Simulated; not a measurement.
CaSi3Pt in space group I4mm (No. 107; Ca on 2a, Si on 2a, Si on 4b, Pt on 2a) at seven volumes, PBE in a plane-wave PAW code, shape and atoms relaxed at each. One row is withheld.

```json
[
 {"V (Å³/atom)": "16.286", "P (GPa)": "11.85"},
 {"V (Å³/atom)": "16.823", "P (GPa)": "7.25"},
 {"V (Å³/atom)": "17.360", "P (GPa)": "?"},
 {"V (Å³/atom)": "17.897", "P (GPa)": "0.00"},
 {"V (Å³/atom)": "18.434", "P (GPa)": "-2.84"},
 {"V (Å³/atom)": "18.970", "P (GPa)": "-5.26"},
 {"V (Å³/atom)": "19.507", "P (GPa)": "-7.31"}
]
```

Q: Fit the shown pressures and predict the withheld one.

A: P = (3/2)B₀(x^(7/2) − x^(5/2))[1 + (3/4)(B′ − 4)(x − 1)] with x = (V₀/V)^(2/3). Least squares on the six rows gives V₀ = 17.897 Å³/atom, B₀ = 102 GPa, B′ = 4.34. At V = 17.360, x = 1.0205 and P = 3.32 GPa. The run itself gave 3.34 GPa.

The first step of the workflow began from a Materials Project structure, measured or hypothetical; the Crystallography Open Database copy checked does not list it. Whether it is the stable phase at ambient conditions was not checked. Symmetry was held in the PBE relaxation; of distortions, only those at the zone centre were tested. No spin polarisation was allowed. Scalar-relativistic: spin–orbit coupling is off unless named, which matters more the heavier the elements.

Potentials: the later of the program's two PAW sets.
